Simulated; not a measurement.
Input file for the program:

Input:
```yaml
crystal:
  lattice:
    - [3.5612320713, 0.0, 0.0]
    - [-1.7806160356, 3.0841174425, 0.0]
    - [0.0, 0.0, 3.3638952376]
  atoms:
    - { symbol: C, position: [0.2324571697, 0.4649143394, 0.25] }
    - { symbol: C, position: [0.5350856606, 0.7675428303, 0.5833333333] }
    - { symbol: C, position: [0.2324571697, 0.7675428303, 0.9166666667] }
    - { symbol: C, position: [0.7675428303, 0.5350856606, 0.75] }
    - { symbol: C, position: [0.4649143394, 0.2324571697, 0.0833333333] }
    - { symbol: C, position: [0.7675428303, 0.2324571697, 0.4166666667] }
kpoints:
  mp_grid: { grid: [9, 9, 8] }
hamiltonian:
  xc: r2scan
  pseudopotentials: { paw: { folder: ./paw }, kind: paw }
scf:
  occupations: { method: gaussian, width: 0.01 }
relax:
  f_tol: 0.002
  max_steps: 60
  cell: { stress_tol: 0.03 }
output: { eigenvalues: true }
```

Output (shortened):

```
Pseudopotential: C, paw, valence charge 4
Functional definition: r2SCAN
Crystal: 6 atoms, lattice volume = 36.947 Å³
Basis set: ecut = 500 eV, 937 PW (Γ), exchange–correlation on 108×108×100 points (64 copies of the dense FFT grid, shifted against one another)
Bands: 18, of which v1, the nominal top of the filled ones, is band 12 counted from 1 (11 counted from 0)
Symmetry: 12 space group operations
Space group: P6122 (ITA 178), of the structure as read, at distance tolerance 3.3e-5 Å
k-points: 60 of 648 (time reversal used)
SCF iter   1: F=—  HF=-1509.687577 eV  |F-HF|=—  |Δ(HF+E_count)|=         —  Δρ=1.30e-1  dr2=4.91e0  dr2_τ=1.39e0  ethr=3.10e-3  ⟨swp⟩=5.5  Hψ=5347  notcnv=0
preconditioner: auto → none
SCF iter   2: F=—  HF=-1508.550231 eV  |F-HF|=—  |Δ(HF+E_count)|=    1.14e0  Δρ=5.41e-2  dr2=6.93e-1  dr2_τ=1.81e-2  ethr=3.10e-3  ⟨swp⟩=3.0  Hψ=2737  notcnv=0  defer=101
SCF iter   3: F=—  HF=-1508.527429 eV  |F-HF|=—  |Δ(HF+E_count)|=   2.28e-2  Δρ=7.15e-3  dr2=6.70e-3  dr2_τ=8.23e-4  ethr=2.89e-3  ⟨swp⟩=2.9  Hψ=1921  notcnv=0  defer=101
SCF iter   4: F=—  HF=-1508.530226 eV  |F-HF|=—  |Δ(HF+E_count)|=   2.80e-3  Δρ=9.49e-4  dr2=1.41e-4  dr2_τ=8.30e-6  ethr=2.79e-5  ⟨swp⟩=2.9  Hψ=1872  notcnv=0  defer=101
SCF iter   5: F=—  HF=-1508.530262 eV  |F-HF|=—  |Δ(HF+E_count)|=   3.62e-5  Δρ=7.20e-5  dr2=5.75e-7  dr2_τ=9.11e-8  ethr=5.89e-7  ⟨swp⟩=2.3  Hψ=1685  notcnv=0  defer=101
SCF iter   6: F=—  HF=-1508.530263 eV  |F-HF|=—  |Δ(HF+E_count)|=   3.07e-7  Δρ=9.18e-6  dr2=1.50e-8  dr2_τ=1.20e-9  ethr=4.17e-10  ⟨swp⟩=12.6  Hψ=6446  notcnv=0
SCF iter   7: F=-1508.530263 eV  HF=-1508.530263 eV  |F-HF|=9.87e-11  |Δ(HF+E_count)|=  5.64e-11  Δρ=1.36e-6  dr2=2.81e-10  dr2_τ=1.88e-11  ethr=6.27e-11  ⟨swp⟩=2.0  Hψ=3412  notcnv=0
SCF 1 converged in 7 iterations: F = -1508.530263 eV  dr2 = 2.81e-10
relax step   1: F+E_penalty+E_count = -1508.53026266 eV  Δ(F+E_penalty+E_count) = +0.000e0 eV  max|allowed force component| = 4.488e-4 eV/Å  Δτ_max = 0.0000 Å  P = +0.011 GPa  Ω = 36.947 Å³  (7 SCF iters, dr2 threshold 1.00e-7 eV, accepted)
Crystal: 6 atoms, lattice volume = 36.947 Å³
iter 1 solved again at ethr=1.85e-8 eV; its pass at ethr=3.10e-3 eV (dr2=4.45e-6 eV) is discarded
SCF iter   1: F=—  HF=-1508.530263 eV  |F-HF|=—  |Δ(HF+E_count)|=         —  Δρ=1.19e-6  dr2=2.64e-10  dr2_τ=2.52e-11  ethr=1.85e-8  ⟨swp⟩=4.5  Hψ=9239  notcnv=0
preconditioner: auto → none
SCF iter   2: F=—  HF=-1508.530263 eV  |F-HF|=—  |Δ(HF+E_count)|=   5.30e-8  Δρ=8.95e-7  dr2=1.22e-10  dr2_τ=1.26e-11  ethr=1.10e-12  ⟨swp⟩=4.0  Hψ=2533  notcnv=0
SCF iter   3: F=-1508.530263 eV  HF=-1508.530263 eV  |F-HF|=9.32e-12  |Δ(HF+E_count)|=  1.43e-11  Δρ=3.54e-7  dr2=1.57e-11  dr2_τ=1.21e-12  ethr=1.00e-12  ⟨swp⟩=5.2  Hψ=5059  notcnv=0
SCF 2 converged in 3 iterations: F = -1508.530263 eV  dr2 = 1.57e-11
relax step   2: F+E_penalty+E_count = -1508.53026266 eV  Δ(F+E_penalty+E_count) = -3.274e-11 eV  max|allowed force component| = 4.470e-4 eV/Å  Δτ_max = 0.0000 Å  P = +0.011 GPa  Ω = 36.947 Å³  stress off target by 1.23e-2 GPa  SCF on the basis re-selected at …
basis re-selected at this cell: Δ(F+E_penalty+E_count) = -3.274e-11 eV, ΔP = +0.000 GPa vs the last step
the relaxation is at rest under the 12 symmetry operations that the run kept from its start: a minimum is not shown …
SCF converged after 3 iterations
Stability not checked: this state was not tested for a lower state beside it, because too few of the mixer's solves of this state at the end of the SCF gave a …
Free energy (F): -1508.530263 eV
Harris-Foulkes:  -1508.530263 eV  (|F-HF|=9.32e-12)
Internal energy: -1508.530263 eV  (E = F + TS)
E sigma→0 (E₀):  -1508.530263 eV
Fermi energy:    12.147408 eV
--- Per-component energies (eV) ---
  E_band       = 62.104230
  E_kinetic    = 536.111720
  E_local      = -441.499758  (includes V_loc(G=0)·N_el)
  E_nonlocal   = 136.543724
  E_hartree    = 121.241409
  E_xc         = -280.856725
  E_vxc        = -386.328389  (∫ρ·V_xc dr)
  E_paw        = -608.529930  (= ΣΔE_a)
  E_vpaw       = -45.695083  (= ΣTr[D̂ρ^β])
  E_aug_tail   = 0.000012  (compensation charges beyond the density's cutoff)
  E_vtau       = 20.489224  (kinetic-family band-sum trace: ∫τ·v_τ [+ j·A + Jᵃ·Aᵃ] dr)
  E_ewald      = -971.392071
  E_core_change = -0.148643  (= ΣΔE_core)
  E_smearing   =  0.000000  (= −TS)
  E_closure    =  0.000000  (closes the sum)
  Σ components = -1508.530263   (vs F -1508.530263, Δ=0.00e0)
  [band-id]    e_kinetic+e_local+e_nonlocal+2·e_hartree+e_vxc+e_vpaw+e_augmentation_tail+e_vtau = 62.104269   (vs E_band 62.104230, Δ=3.88e-5)
--- Forces (eV/Å), atoms counted from 1 ---
  atom   1  C      0.00000000    -0.00044697     0.00000000
  atom   2  C      0.00038709     0.00022348     0.00000000
  atom   3  C     -0.00038709     0.00022348     0.00000000
  atom   4  C      0.00000000     0.00044697     0.00000000
  atom   5  C     -0.00038709    -0.00022348     0.00000000
  atom   6  C      0.00038709    -0.00022348     0.00000000
  max |Σ_I F_I| component: 4.68e-17 eV/Å
--- Stress (GPa, compression-positive) ---
        0.012310       0.000000       0.000000
        0.000000       0.012310       0.000000
        0.000000       0.000000       0.008815
  P = ⅓ Tr σ = 0.0111 GPa (0.111 kbar)
--- Band table (eV; the first three rows and the last of 60) ---
  k-point 0: bands = ["-10.3341", "-0.6642", "-0.6642", "0.3832", "0.9358", "0.9358", "5.4125", "5.7158", "5.7158", "7.2815", "8.2810", "8.2810", "15.7722", "15.7722", "16.5977", "21.1472", "21.5399", "21.5399"]
  k-point 1: bands = ["-10.1663", "-2.6436", "0.5234", "1.0517", "1.1008", "1.1926", "5.4523", "5.5626", "5.9215", "6.9095", "7.0463", "8.9762", "14.5073", "16.3567", "17.6424", "20.9482", "20.9493", "21.7174"]
  k-point 2: bands = ["-9.6649", "-4.5432", "0.9354", "1.4353", "1.5262", "2.6031", "5.5298", "5.5454", "5.6538", "5.9877", "6.0554", "8.8813", "14.4687", "15.9020", "18.0166", "20.9455", "21.1674", "23.1874"]
  k-point 59: bands = ["-4.7856", "-4.7856", "-4.3311", "-4.3311", "0.0548", "0.0548", "7.6792", "7.6792", "8.3430", "8.3430", "9.0665", "9.0665", "20.1543", "20.1543", "21.5088", "21.5088", "21.8882", "21.8882"]
--- Relaxed structure (1 steps of the walk, 1 accepted, 1 SCFs on fresh bases) ---
  F+E_penalty+E_count = -1508.53026266 eV   max|allowed force component| = 4.470e-4 eV/Å   (the final SCF, on the basis selected at the relaxed cell)
  cell:  # Å, volume = 36.9465 Å³
    - [3.5612320712897954, -2.88675792832524e-11, 0.0]
    - [-1.7806160356198977, 3.0841174425232714, 0.0]
    - [0.0, 0.0, 3.3638952376]
  atoms:
    - { symbol: C, position: [0.23245716970000002, 0.46491433939999993, 0.24999999999999994] }
    - { symbol: C, position: [0.5350856605999998, 0.7675428302999999, 0.5833333333333333] }
    - { symbol: C, position: [0.23245716969999994, 0.7675428302999999, 0.9166666666666664] }
    - { symbol: C, position: [0.7675428302999998, 0.5350856605999998, 0.7499999999999999] }
    - { symbol: C, position: [0.46491433939999993, 0.23245716969999997, 0.08333333333333331] }
    - { symbol: C, position: [0.7675428302999999, 0.23245716969999997, 0.4166666666666665] }
```

Cost: around 13 core-seconds (rough) on shared cores.

Space group P6_122. The start of the workflow was typed in or built on a structure type; neither database checked (COD, Materials Project) lists it. It is not the phase usual at ambient conditions (space group No. 194, 227). Symmetry was held in the r²SCAN relaxation; its stability against distortions is not shown here.

Potentials: the earlier of the program's two PAW sets. The files were generated under PBE; for other functionals the program regenerates the frozen cores, and for LDA and PBEsol the local potential too.

The program is a plane-wave DFT code.
